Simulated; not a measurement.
A scan (energy against volume; even scaling of the relaxed cell, symmetry kept) gave these values. Calculation: PBE (plane waves to 420 eV, PAW, scalar-relativistic).

The bulk modulus at fixed cell shape B₀ (third-order Birch-Murnaghan fit) comes out as 39.5 GPa and the pressure derivative B₀′ (fit) is 4.3. The equilibrium volume of the fit is 28.74 Å³/atom.

### Question
Of these crystals, all scanned alike, which one is it?
A) TiB₂ (AlB2 type, space group P6/mmm)
B) Sr₄GaSi₃ (space group Pmm2)
C) Os (hcp, Mg type)
D) Ge₂Sb₂Te₅ (Ge2Sb2Te5-Kooi type, space group P-3m1)

### Answer
B, Sr₄GaSi₃ (space group Pmm2). The others have, for the bulk modulus at fixed cell shape: TiB2 255 GPa, Ge2Sb2Te5 25.4 GPa, Os 398 GPa

All were relaxed with their symmetry unable to fall. Os is run without spin polarisation. Spin-orbit coupling is left out. Ge2Sb2Te5 is layered, and plain PBE lacks the dispersion forces between its layers, so its modulus is likely too low. This structure of Sr4GaSi3 comes from the Materials Project and wasn't matched to a measured cell, so whether it has been observed is unchecked. TiB2 is run without spin polarisation. With the shape held, the modulus is that of even scaling; a crystal free to change shape is softer.

(A scan under strain: stresses follow from slopes of the energy per volume, elastic moduli from its curvatures.)
